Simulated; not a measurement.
AlCo:
```xyz
2
Lattice="2.7936 0.0000 0.0000 0.0000 2.7936 0.0000 0.0000 0.0000 2.7936" Properties=species:S:1:pos:R:3 pbc="T T T"
Al     0.0000     0.0000     0.0000
Co     1.3968     1.3968     1.3968
```

Relaxed with LDA.

Task: Decompose the optical modes at the zone centre into irreducible representations, and say which are infrared and Raman allowed.

Result: Point group m-3m: Γ_opt = T1u. Infrared: T1u. Raman: none.

Task: Assign frequencies (DFPT, LDA (plane waves, PAW)).

Result: T1u 346 cm⁻¹.

Space group Pm-3m (CsCl type). The LDA relaxation kept the symmetry of its start. The run is not spin-polarised. As this level gives no gap, phonon frequencies hold no LO–TO term and depend on the k-mesh and smearing (Fermi–Dirac, 0.1 eV here).

Potentials: the earlier of the program's two PAW sets. The files were generated under PBE; for other functionals the program regenerates the frozen cores, and for LDA and PBEsol the local potential too.
